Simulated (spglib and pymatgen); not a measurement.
A powder of CdGeO3 is trigonal.

Simulated powder pattern, Mo Kα, λ = 0.71073 Å (kinematic, ideal powder, no thermal factors, no anomalous dispersion; the 18 strongest lines at most, above 1 %, up to 2θ = 45°):

| 2θ (°) | I/Imax (%) |
|---|---|
| 9.45 | 8.7 |
| 10.52 | 21 |
| 14.03 | 100 |
| 15.73 | 84 |
| 16.18 | 17 |
| 21.14 | 38 |
| 22.56 | 34 |
| 22.64 | 9.4 |
| 23.35 | 10 |
| 26.46 | 37 |
| 27.42 | 29 |
| 27.69 | 7.8 |
| 28.99 | 16 |
| 31.76 | 13 |
| 34.88 | 14 |
| 36.47 | 8.3 |
| 41.80 | 8.2 |
| 42.45 | 9.4 |

Index the lines and give the lattice centring and cell parameters.

Centring R, a = b = 5.194 Å, c = 15.257 Å, α = β = 90.00°, γ = 120.00°. Lines: 9.45° (1 0 -1 1), 10.52° (0 1 -1 2), 14.03° (1 0 -1 4), 15.73° (1 1 -2 0), 16.18° (0 1 -1 5), 21.14° (0 2 -2 4), 22.56° (2 -1 -1 6)+(1 1 -2 6), 22.64° (2 0 -2 5), 23.35° (0 1 -1 8), 26.46° (3 -1 -2 4)+(2 1 -3 4), 27.42° (3 0 -3 0), 27.69° (3 -2 -1 5)+(1 2 -3 5), 28.99° (1 1 -2 9)+(2 -1 -1 9), 31.76° (2 2 -4 0), 34.88° (1 3 -4 4)+(4 -3 -1 4), 36.47° (2 1 -3 10)+(3 -1 -2 10), 41.80° (3 2 -5 4)+(5 -2 -3 4), 42.45° (4 1 -5 0)+(1 4 -5 0). The structure behind the pattern has space group R-3, hexagonal axes (No. 148); the lines alone need not fix it.

The structure is the DFT-relaxed one (GGA, GGA+U or r2SCAN) of Materials Project entry mp-8275. Worked out with spglib and pymatgen to 0.01 Å.
